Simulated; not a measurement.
# PaBr4: reading a single point

```
CELL_PARAMETERS angstrom
-4.44226 4.44226 3.96712
4.44226 -4.44226 3.96712
4.44226 4.44226 -3.96712
ATOMIC_POSITIONS crystal
Br 0.35200 0.79500 0.55700
Br 0.79500 0.73800 0.44300
Br 0.73800 0.79500 0.94300
Br 0.79500 0.35200 0.05700
Br 0.64800 0.20500 0.44300
Br 0.20500 0.64800 0.94300
Br 0.26200 0.20500 0.05700
Br 0.20500 0.26200 0.55700
Pa 0.12500 0.87500 0.25000
Pa 0.87500 0.12500 0.75000
```

Level: PBEsol, no spin polarisation; 420 eV; 6×6×6 Γ-centred mesh; fermi-dirac occupations (width 0.0331 eV); the program, fixed geometry.

Q: Which atom feels the largest force, and which way?

A: The largest is on Br1 (and as large on other atoms): 0.22 eV/Å, components (0.00, 0.14, 0.17). It makes 117° with the line to a nearest neighbour, Pa9 at 2.80 Å.

Q: How is the charge shared?

A: Bader charges in e: Pa +2.18, Br -0.54. In the mean Pa gives up most and Br takes most.

Q: Is there a gap?

A: It is a metal on this mesh, though the bands barely overlap, with about 31 states/eV a cell as the mean within 0.25 eV of the Fermi level, mostly Pa f (93 %).

Q: What do density and ELF say about some of the short contacts?

A: Br–Pa at 2.80 Å: least valence density 0.42 e/Å³ and ELF 0.35 there. These are pseudo-fields; inside the PAW spheres they differ from the all-electron ones.

Q: What does the stress say?

A: The pressure is -1.5 GPa (compression positive), so with the atoms held at these fractions the cell would first shrink.

Origin: a known structure type with other elements, at an estimated volume, so it need not be a known compound. Caveats: many states at the Fermi level without spin polarisation, so a magnetic state may lie lower; the Fermi level lies in a narrow band between gaps, which spin or distortion may split.

Timing: the run behind this (10 atoms in its input) took 4 min of wall time on one thread (processor not recorded). The program was a development build.
